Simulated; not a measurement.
## How far is this Mg₂BeS₃ from the hull?

These are results of an electronic-structure code, DFT PBE, scalar-relativistic, plane waves, PAW, not measurements. Settings: cutoff 420 eV, Γ-centred meshes spaced at most about 0.3 Å⁻¹, and about 0.25 Å⁻¹ or finer for metals (2π included), Gaussian smearing. No spin polarisation.

The zero of energy is the elements' standard structures at the same level; no fitted shifts are applied.

All energies are static (0 K, no zero-point motion). The reference form of S is held partly by dispersion forces, which this level lacks.

The competitors are the elements and 8 reference phases of this chemical system (from databases or known types: BeS, MgBe, MgBe13, MgBe3, MgBeS2, MgS, MgS2, MgS3), relaxed at the same level; other known phases may be missing.

The candidate was reached from: random cell.

```
CELL_PARAMETERS angstrom
4.97763 0.00000 0.00000
-2.48882 4.31075 0.00000
0.00000 0.00000 8.34580
ATOMIC_POSITIONS crystal
Mg 0.33333 0.66667 0.50000
Mg 0.66667 0.33333 0.50000
Be 0.00000 0.00000 0.00000
S 0.00000 0.00000 0.22340
S 0.00000 0.00000 0.77660
S 0.00000 0.00000 0.50000
```

The lowest competing mixture at this composition:

| phase | space group | source | share of atoms | ΔE_f (eV/atom) |
| --- | --- | --- | --- | --- |
| BeS | F-43m (No. 216) | COD | 0.3333 | -1.070 |
| MgS | Fm-3m (No. 225) | textbook type | 0.6667 | -1.444 |

Problem. What are the hull's energy here, the candidate's formation energy and its margin?

Solution. The hull lies at -1.319 eV/atom, the weighted sum of the last column. The candidate has 0.185 eV/atom, which is 1.50 eV/atom above it. The candidate matches no cell in the subsets of the Crystallography Open Database and the Materials Project at hand. The margin is far too high for a likely synthesis. It holds S–S units of three or more atoms (shortest 2.31 Å).
